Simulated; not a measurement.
# Dy3Re: competing structures

These are results of DFT PBE, scalar-relativistic, plane waves, PAW, and for the lanthanide a 4f-in-core norm-conserving potential, not measurements. Settings: cutoff 630 eV, Γ-centred meshes spaced at most about 0.3 Å⁻¹, and about 0.25 Å⁻¹ or finer for metals (2π included), Gaussian smearing. Cells run with spin keep no moment; the others have no spin polarisation.

Formation energies are uncorrected and refer to the elements' standard structures at the same level.

Temperature and zero-point effects are left out. Larger cells and other orderings weren't all tried, so the list isn't exhaustive. Spin–orbit coupling, which can matter for Re, is left out.

Invented guesses were relaxed alike, and ends that match in structure were merged. ΔE counts from the first row. Coordination counts all near atoms (those within 1.25 times the shortest distance at each site; a plus sign parts nearer from farther groups). The ends were matched against large subsets of the Crystallography Open Database and the Materials Project, so a missing match doesn't prove that a structure is unreported.

```tsv
#	reached from	type and space group	atoms	Å³/atom	coordination	ΔE (meV/atom)	gap on mesh (eV)	in databases
1	random cell	BiF3 (D0_3), Fm-3m (No. 225)	4	23.9	Dy 8+6, Re 8+6	0	0.00	no match
2	GdIr3 type (Pm-3m)	Cu3Au (L1_2), Pm-3m (No. 221)	4	24.3	Dy 12, Re 12	51	0.00	no match
3	ZrMo3 type (Pm-3n)	A15, Pm-3n (No. 223)	8	24.1	Dy 2+12, Re 12	127	0.00	no match
```

The lowest: Space group Fm-3m (No. 225), cubic, a = 7.263 Å. Around Dy on a site of symmetry m-3m lie 8 Dy at 3.14 Å and 6 Re at 3.63 Å; Dy on a site of symmetry -43m has 4 Dy at 3.14 Å, 4 Re at 3.14 Å and 6 Dy at 3.63 Å; Re is surrounded by 8 Dy at 3.14 Å and 6 Dy at 3.63 Å. Its energy over the elements is +0.30 eV/atom. The separate elements lie lower, so it is unstable against them. An observed structure of this formula, if there is one, may be missing.

```xyz
4
Lattice="0.0000 3.6313 3.6313 3.6313 0.0000 3.6313 3.6313 3.6313 0.0000" Properties=species:S:1:pos:R:3 pbc="T T T"
Dy    0.0000    0.0000    0.0000
Dy    5.4470    5.4470    5.4470
Dy    1.8157    1.8157    1.8157
Re    3.6313    3.6313    3.6313
```

The second: Space group Pm-3m (No. 221), cubic, a = 4.595 Å. Dy has 4 Re at 3.25 Å and 8 Dy at 3.25 Å; around Re lie 12 Dy at 3.25 Å. Counting all near atoms, the first has Dy 8+6, Re 8+6 and the second has Dy 12, Re 12. Cells relaxed within their symmetry can be saddle points. Some candidate types were left out of the draw beforehand, so a known form may be missing.

The lanthanide is trivalent by construction, without f bands, f moments or other valences. The reference runs of the other elements, and any phases without the lanthanide, used 420 eV, which shifts energies against them by under 10 meV/atom. The lanthanide's reference is the lowest of its hcp, dhcp and fcc cells.
